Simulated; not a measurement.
**Computed properties of LiIn**

LiIn in space group Fd-3m (No. 227; Li on 8a, In on 8b), a = 6.903 Å, b = 6.903 Å, c = 6.903 Å, α = 90.00°, β = 90.00°, γ = 90.00°; the cell used has 4 atoms.

Space group Fd-3m (No. 227); conventional cell a = b = c = 6.9026 Å, α = β = γ = 90.00°.

Method: DFT-PBE with PAW potentials. Geometry: relaxed at this level of theory. Other levels are named where they apply.

**Cell and energy**

```yaml
volume_per_atom: 20.56 Å³
density: 4.92 g/cm³
Formation energy from the elements (no fitted shifts): -0.27 eV/atom
```

**Electronic structure**

```yaml
electronic_character: metallic (no gap)
Density of states at the Fermi level: 0.18 states/eV per atom (mean over ±0.08 eV)
```

The first step of the workflow began from a Materials Project structure, measured or hypothetical; the Crystallography Open Database files this formula in space group No. 227, but the cells were not matched. Whether it is the stable phase at ambient conditions was not checked. Symmetry was held in the PBE relaxation; its stability against distortions is not shown here. The references are the lowest solids computed at this level, not always the standard phases. Scalar-relativistic: spin–orbit coupling is off unless named, which matters more the heavier the elements.

Potentials: the later of the program's two PAW sets.
